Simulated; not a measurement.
Stress against strain in Na

```xyz
2
Lattice="3.7670 0.0000 0.0000 -1.8835 3.2623 0.0000 0.0000 0.0000 6.1540" Properties=species:S:1:pos:R:3 pbc="T T T"
Na    0.0000    2.1749    1.5385
Na    1.8835    1.0874    4.6155
```

Atom numbers follow the list: Na1, Na2.

Conventional cell: a = 3.767 Å, b = 3.767 Å, c = 6.154 Å, α = 90.00°, β = 90.00°, γ = 120.00°. Around Na (atom 1) lie 12 Na at 3.77 Å.

The cell is a measured one (Crystallography Open Database entry 9011000); the temperature and pressure of the measurement aren't taken into account, and nothing was relaxed.

Computed with an electronic-structure code, DFT, PBEsol, all-electron LAPW, scalar-relativistic.

Settings: a Γ-centred 13×13×7 k mesh, Fermi–Dirac smearing of 0.05 eV, basis error target 0.25 meV/atom, no spin polarisation.

The strain is applied along the Cartesian axes of the cell as listed (the other components stay zero). Fractional coordinates are held (clamped ions).

σ is the change of stress from the unstrained cell, whose pressure is -0.28 GPa (positive in compression); in σ tension is positive, so slopes are stress–strain coefficients at that pressure. In a metal the k mesh adds noise.

Only quantities that a quadratic follows smoothly over the whole series are listed; rougher ones are left out.

| εzz | σzz (GPa) | σxx (GPa) |
| --- | --- | --- |
| -0.0300 | -0.39 | -0.15 |
| -0.0200 | -0.25 | -0.09 |
| 0.0000 | 0.00 | 0.00 |
| 0.0100 | 0.13 | 0.04 |
| 0.0200 | 0.26 | 0.06 |
| 0.0300 | 0.40 | 0.08 |

Q: Fit the series and read off the stiffness at zero strain.

A: Least-squares fits y = p0 + p1 x + p2 x² to the rows give σzz (GPa): p1 = 13, p2 = 5.6; σxx (GPa): p1 = 3.82, p2 = -42. So C33 = 13 GPa and C13 = 4 GPa, for these axes.

Q: One run, at εzz = -0.0100, is withheld. Predict its row.

A: The fits give -0.13, -0.04; the run gave -0.13, -0.04.

Cost: 7 timed runs behind this (inputs of 2 atoms) took 3.9 to 6 s of wall time each (median 4.1 s), on one thread of Intel Xeon 6975P-C (Granite Rapids). Launch command: `dft run input.yaml --threads 1 --pin off --max-ram 3072MiB --backend cpu --events-out ev --progress --plain --runs-dir out`. The hosts were shared, and the program was a development build.
